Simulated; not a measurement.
V₃Ga:
```yaml
crystal:
  lattice:
    - [4.75827, 0.00000, 0.00000]
    - [0.00000, 4.75827, 0.00000]
    - [0.00000, 0.00000, 4.75827]
  atoms:
    - { symbol: V, position: [0.50000, 0.25000, 0.00000] }
    - { symbol: V, position: [0.50000, 0.75000, 0.00000] }
    - { symbol: V, position: [0.25000, 0.00000, 0.50000] }
    - { symbol: V, position: [0.75000, 0.00000, 0.50000] }
    - { symbol: V, position: [0.00000, 0.50000, 0.25000] }
    - { symbol: V, position: [0.00000, 0.50000, 0.75000] }
    - { symbol: Ga, position: [0.50000, 0.50000, 0.50000] }
    - { symbol: Ga, position: [0.00000, 0.00000, 0.00000] }
```
The run is spin-polarised; directions of the spins, atom by atom: ↑ ↑ ↑ ↑ ↑ ↑ 0 0.

Relaxed with r²SCAN. Special points in fractions of this cell's reciprocal vectors: Γ (0.000, 0.000, 0.000); X (0.000, 0.500, 0.000); M (0.500, 0.500, 0.000); R (0.500, 0.500, 0.500).

Question: List the band energies nearest the Fermi level at these points for DFT-r²SCAN with PAW potentials.

Answer: In eV from the Fermi level; about four levels below and three above (degenerate sets whole), none deeper than 8.9 eV; points with the same levels are listed once.

| k | below | above |
|---|---|---|
| Γ ↑ | -0.72 -0.72 -0.72 -0.38 -0.38 | 1.74 1.74 1.74 |
| X ↑ | -0.85 -0.85 -0.70 -0.70 | 1.02 1.02 1.65 1.65 |
| M ↑ | -1.82 -1.82 -1.20 -0.14 -0.14 | 0.12 0.12 0.15 |
| R ↑ | -0.21 -0.21 -0.21 -0.21 -0.21 -0.21 | 0.15 0.15 0.15 0.15 |
| Γ ↓ | -0.72 -0.15 -0.15 -0.15 | 0.27 0.27 2.29 2.29 2.29 |
| X ↓ | -0.31 -0.31 -0.14 -0.14 | 1.61 1.61 2.21 2.21 |
| M ↓ | -1.54 -1.39 -1.20 -0.59 | 0.38 0.38 0.45 |
| R ↓ | -0.76 -0.76 -0.76 -0.76 -0.76 -0.76 | 0.37 0.37 0.37 0.37 0.37 0.37 |

Space group Pm-3n (A15 (Cr3Si type)). The workflow started from a Materials Project entry (that database holds measured and hypothetical structures alike); the Crystallography Open Database copy checked does not list it. Whether it is the stable phase at ambient conditions was not checked. Symmetry was held in the r²SCAN relaxation; whether a distortion lowers the energy is not shown. Magnetic state: ferromagnetic, chosen from 2 collinear starts compared on coarse meshes (ties went to the first, and starts can fall back to one state), not a proven ground state; both starts had moments, and no non-magnetic one was compared. Real A15 V₃Ga is a superconductor without ferromagnetic order, so the spin splitting here belongs to the r²SCAN calculation, not to the material. Other orbital occupations within this spin state were not tried. Spin–orbit coupling is left out wherever it is not named.

Potentials: the later of the program's two PAW sets.
